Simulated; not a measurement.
C:
```
C
1.0
    1.25381     0.72389     6.22475
   -1.25381     0.72389     6.22475
    0.00000    -1.44777     6.22475
C
6
Direct
  0.73564   0.73564   0.73564
  0.81936   0.81936   0.81936
  0.18064   0.18064   0.18064
  0.26436   0.26436   0.26436
  0.95880   0.95880   0.95880
  0.04120   0.04120   0.04120
```

Relaxed with r²SCAN. Special points in fractions of this cell's reciprocal vectors: Γ (0.000, 0.000, 0.000); T (0.500, 0.500, 0.500); H2 (0.824, 0.176, 0.500); H0 (0.500, -0.176, 0.176); L (0.500, 0.000, 0.000); S0 (0.338, -0.338, 0.000); S2 (0.662, 0.000, 0.338); F (0.500, 0.000, 0.500).

### Question
List the band energies nearest the valence-band maximum at these points for DFT-r²SCAN with PAW potentials.

### Answer
In eV from the valence-band maximum; about four levels below and three above (degenerate sets whole), none deeper than 8.9 eV; points with the same levels are listed once.

| k | below | above |
|---|---|---|
| Γ | -2.57 -2.57 -0.32 0.00 0.00 | 5.46 5.46 5.72 |
| T | -1.17 -1.17 -1.05 -1.05 | 6.57 6.57 7.01 7.01 |
| H2 | -8.20 -7.10 -5.54 -4.78 | 5.21 7.82 9.58 |
| L | -6.15 -6.07 -4.58 -3.22 | 5.47 5.52 5.99 |
| S0 | -8.30 -6.82 -5.76 -4.76 | 5.18 8.02 8.63 |
| F | -6.22 -4.42 -4.38 -4.20 | 4.81 6.52 7.37 |

Space group R-3m. The start of the workflow was typed in or built on a structure type; the Crystallography Open Database files this formula in space group No. 166, but the cells were not matched. It is not the phase usual at ambient conditions (space group No. 194, 227). The r²SCAN relaxation kept the symmetry of its start; its stability against distortions is not shown here.

Potentials: the earlier of the program's two PAW sets. The files were generated under PBE; for other functionals the program regenerates the frozen cores, and for LDA and PBEsol the local potential too.
